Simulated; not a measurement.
NbN (space group P-6m2)

```
CELL_PARAMETERS angstrom
      2.95290     0.00000     0.00000
     -1.47645     2.55728     0.00000
      0.00000     0.00000     2.87640
ATOMIC_POSITIONS crystal
  Nb 0.66667 0.33333 0.50000
  N  0.33333 0.66667 0.00000
```

This relaxed cell (volume V₀) is scaled evenly in all directions, its shape held. Symmetry pins the atoms to their sites.

Calculation: r2SCAN (plane waves to 500 eV, PAW, scalar-relativistic). k mesh 18×18×16 (Γ-centred), Fermi-Dirac smearing 0.05 eV. E stands for the smeared free energy. Compression counts positive. With the shape held, the modulus is that of even scaling; a crystal free to change shape is softer. NbN is run without spin polarisation. NbN was relaxed with its symmetry unable to fall. The zero of ΔE is the relaxed starting cell.

```json
[
 {"V (Å³/cell)": "20.42", "ΔE (meV/atom)": "45", "P (GPa)": "23.4"},
 {"V (Å³/cell)": "20.63", "ΔE (meV/atom)": "31", "P (GPa)": "19.0"},
 {"V (Å³/cell)": "20.85", "ΔE (meV/atom)": "19", "P (GPa)": "14.8"},
 {"V (Å³/cell)": "21.07", "ΔE (meV/atom)": "11", "P (GPa)": "10.8"},
 {"V (Å³/cell)": "21.29", "ΔE (meV/atom)": "5", "P (GPa)": "7.0"},
 {"V (Å³/cell)": "21.50", "ΔE (meV/atom)": "1", "P (GPa)": "3.4"},
 {"V (Å³/cell)": "21.72", "ΔE (meV/atom)": "0", "P (GPa)": "0.0"},
 {"V (Å³/cell)": "21.94", "ΔE (meV/atom)": "1", "P (GPa)": "-3.2"},
 {"V (Å³/cell)": "22.16", "ΔE (meV/atom)": "4", "P (GPa)": "-6.3"},
 {"V (Å³/cell)": "22.37", "ΔE (meV/atom)": "10", "P (GPa)": "-9.2"},
 {"V (Å³/cell)": "22.59", "ΔE (meV/atom)": "17", "P (GPa)": "-12.0"},
 {"V (Å³/cell)": "22.81", "ΔE (meV/atom)": "26", "P (GPa)": "-14.6"},
 {"V (Å³/cell)": "23.02", "ΔE (meV/atom)": "37", "P (GPa)": "-17.1"}
]
```

Read from the data:

```
Item                                                                          Result
---------------------------------------------------------------------  -------------
Pressure at the smallest volume                                             23.4 GPa
Energy cost of the largest compression                                   45 meV/atom
Energy cost of the largest expansion                                     37 meV/atom
Bulk modulus at fixed cell shape B₀ (third-order Birch-Murnaghan fit)        332 GPa
Pressure derivative B₀′ (fit)                                                    4.2
Equilibrium volume of the fit                                          10.86 Å³/atom
Pressure for 5 % compression (fit)                                          19.0 GPa
```

(Under strain, the slope of the energy per volume gives the stress and its curvature an elastic modulus.)
